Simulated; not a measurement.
A starting guess for Ca:

```
CELL_PARAMETERS angstrom
      0.00000     2.79000     2.79000
      2.79000     0.00000     2.79000
      2.79000     2.79000     0.00000
ATOMIC_POSITIONS crystal
  Ca 0.00000 0.00000 0.00000
```

Question: What pressure does PBEsol (plane waves, PAW) find here?

Answer: -1.1 GPa.

Question: Cell and atoms are relaxed under the start's symmetry. What changes?

Answer: The volume shrinks by 6.6 % and the energy changes by -10 meV/atom; space group Fm-3m. Structure at the end of this first relaxation, on a coarse k-mesh:
```
CELL_PARAMETERS angstrom
      0.00000     2.72754     2.72754
      2.72754     0.00000     2.72754
      2.72754     2.72754     0.00000
ATOMIC_POSITIONS crystal
  Ca 0.00000 0.00000 0.00000
```

The PBEsol relaxation kept the symmetry of its start.

Potentials: the earlier of the program's two PAW sets. The files were generated under PBE; for other functionals the program regenerates the frozen cores, and for LDA and PBEsol the local potential too.
